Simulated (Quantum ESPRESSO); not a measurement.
Band energies of K₂Se

```
CELL_PARAMETERS angstrom
      0.00000     3.80429     3.80429
      3.80429     0.00000     3.80429
      3.80429     3.80429     0.00000
ATOMIC_POSITIONS crystal
  K  0.25000 0.25000 0.25000
  K  0.75000 0.75000 0.75000
  Se 0.00000 0.00000 0.00000
```

PBE (Quantum ESPRESSO, PseudoDojo norm-conserving, 86 Ry, scalar-relativistic); path ΓXWKΓLUWLK,UX; energies in eV from the valence-band maximum.

| k (1/Å) | point | band 13 | band 14 | band 15 | band 16 | band 17 | band 18 | band 19 | band 20 |
|---|---|---|---|---|---|---|---|---|---|
| 0.00 | Γ | -12.69 | -10.04 | -0.16 | -0.16 | -0.16 | 2.21 | 5.33 | 5.33 |
| 0.24 |  | -12.68 | -10.00 | -0.37 | -0.13 | -0.13 | 2.78 | 5.14 | 5.48 |
| 0.47 |  | -12.67 | -9.90 | -0.65 | -0.06 | -0.06 | 3.69 | 4.87 | 5.84 |
| 0.71 |  | -12.64 | -9.83 | -0.77 | -0.01 | -0.01 | 3.45 | 5.10 | 6.16 |
| 0.83 | X | -12.63 | -9.82 | -0.79 | 0.00 | 0.00 | 3.38 | 5.00 | 6.43 |
| 0.96 |  | -12.63 | -9.82 | -0.74 | -0.06 | -0.01 | 3.43 | 5.08 | 6.36 |
| 1.24 | W | -12.64 | -9.82 | -0.41 | -0.41 | -0.02 | 3.62 | 5.60 | 5.60 |
| 1.53 | K | -12.64 | -9.82 | -0.59 | -0.23 | -0.01 | 3.63 | 5.22 | 6.23 |
| 1.73 |  | -12.65 | -9.84 | -0.46 | -0.34 | -0.03 | 3.99 | 5.16 | 5.80 |
| 1.92 |  | -12.66 | -9.90 | -0.54 | -0.17 | -0.07 | 3.86 | 5.12 | 5.42 |
| 2.11 |  | -12.68 | -9.98 | -0.42 | -0.13 | -0.12 | 3.02 | 5.30 | 5.36 |
| 2.31 |  | -12.69 | -10.04 | -0.20 | -0.15 | -0.15 | 2.32 | 5.32 | 5.34 |
| 2.41 | Γ | -12.69 | -10.04 | -0.16 | -0.16 | -0.16 | 2.21 | 5.33 | 5.33 |
| 2.51 |  | -12.69 | -10.03 | -0.21 | -0.15 | -0.15 | 2.33 | 5.33 | 5.33 |
| 2.71 |  | -12.71 | -9.97 | -0.45 | -0.11 | -0.11 | 3.07 | 5.37 | 5.37 |
| 3.02 |  | -12.77 | -9.87 | -0.66 | -0.05 | -0.05 | 4.32 | 5.09 | 5.55 |
| 3.12 | L | -12.78 | -9.86 | -0.68 | -0.04 | -0.04 | 4.62 | 4.74 | 5.57 |
| 3.22 |  | -12.75 | -9.86 | -0.66 | -0.07 | -0.04 | 4.58 | 4.70 | 5.61 |
| 3.43 |  | -12.67 | -9.84 | -0.55 | -0.24 | -0.02 | 4.00 | 5.16 | 5.89 |
| 3.63 | U | -12.64 | -9.82 | -0.59 | -0.23 | -0.01 | 3.63 | 5.22 | 6.23 |
| 3.92 | W | -12.64 | -9.82 | -0.41 | -0.41 | -0.02 | 3.62 | 5.60 | 5.60 |
| 4.09 |  | -12.66 | -9.83 | -0.47 | -0.35 | -0.02 | 3.76 | 5.46 | 5.69 |
| 4.25 |  | -12.70 | -9.85 | -0.58 | -0.20 | -0.03 | 4.14 | 5.05 | 5.81 |
| 4.42 |  | -12.76 | -9.86 | -0.66 | -0.06 | -0.04 | 4.63 | 4.68 | 5.60 |
| 4.50 | L | -12.78 | -9.86 | -0.68 | -0.04 | -0.04 | 4.62 | 4.74 | 5.57 |
| 4.59 |  | -12.75 | -9.86 | -0.66 | -0.06 | -0.04 | 4.63 | 4.68 | 5.60 |
| 4.76 |  | -12.69 | -9.85 | -0.58 | -0.20 | -0.03 | 4.13 | 5.04 | 5.81 |
| 4.92 |  | -12.65 | -9.83 | -0.54 | -0.28 | -0.01 | 3.74 | 5.25 | 6.09 |
| 5.01 | K | -12.64 | -9.82 | -0.59 | -0.23 | -0.01 | 3.63 | 5.22 | 6.23 |
| 5.01 | U | -12.64 | -9.82 | -0.59 | -0.23 | -0.01 | 3.63 | 5.22 | 6.23 |
| 5.30 | X | -12.63 | -9.82 | -0.79 | 0.00 | 0.00 | 3.38 | 5.00 | 6.43 |

The PBE gap is indirect, 2.21 eV, from X to Γ; the smallest direct gap is 2.37 eV. Another valence extremum on the path lies within 0.02 eV, too close to call.

Spin-orbit splittings are left out.

Geometry relaxed with PBEsol.
